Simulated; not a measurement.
The relaxed structure here is a generated cell of AlNi: the first start was made by a random draw of sites in a space group, and the end was not matched to a known phase here, so it may be hypothetical. Known forms of AlNi include space group No. 221.

A relaxed structure of AlNi. All values below come from PBE (plane waves to 420 eV, PAW, scalar-relativistic).

```cif
data_Al4Ni4
_chemical_formula_sum 'Al4 Ni4'
_space_group_name_H-M_alt 'P 1'
_space_group_IT_number 1
_cell_length_a 4.81244
_cell_length_b 4.81244
_cell_length_c 6.58185
_cell_angle_alpha 90.000
_cell_angle_beta 90.000
_cell_angle_gamma 120.000
loop_
_space_group_symop_operation_xyz
  'x, y, z'
loop_
_atom_site_label
_atom_site_type_symbol
_atom_site_fract_x
_atom_site_fract_y
_atom_site_fract_z
_atom_site_occupancy
Al1 Al 0.66667 0.33333 0.27843 1
Al2 Al 0.33333 0.66667 0.27843 1
Al3 Al 0.66667 0.33333 0.88197 1
Al4 Al 0.33333 0.66667 0.88197 1
Ni1 Ni 0.50000 0.50000 0.58187 1
Ni2 Ni 0.00000 0.50000 0.58187 1
Ni3 Ni 0.50000 0.00000 0.58187 1
Ni4 Ni 0.00000 0.00000 0.44989 1
```

Q: Determine the symmetry and give the standard cell with its independent sites.

A: Space group P6mm (No. 183); a = b = 4.8124 Å, c = 6.5819 Å, α = β = 90.00°, γ = 120.00°

| atom | site | symmetry | x | y | z |
|---|---|---|---|---|---|
| Al | 2b | 3m. | 0.3333 | 0.6667 | 0.2784 |
| Al | 2b | 3m. | 0.3333 | 0.6667 | 0.8820 |
| Ni | 3c | 2mm | 0.5000 | 0.5000 | 0.5819 |
| Ni | 1a | 6mm | 0.0000 | 0.0000 | 0.4499 |

Q: Give the shortest distances between elements (the closest pairs, up to four, under 3.6 Å).

A: Ni–Ni 2.41 Å; Al–Ni 2.41 Å; Al–Al 2.61 Å.

Volume per atom: 16.50 Å³
Band gap: zero (metallic)
Density of states at the Fermi level: about 0.94 states/eV/atom (0.05 eV Fermi–Dirac broadening, 11×11×7 k-mesh)
Magnetic moment: net 0.04 μB/atom, ferromagnetic

Spin state reached: ferromagnetic (net 0.04 μB/atom), from parallel starting moments; other spin orders were not run from this start.

The run could not lose the symmetry of its start: the end is stationary, and may be a saddle point rather than a minimum.
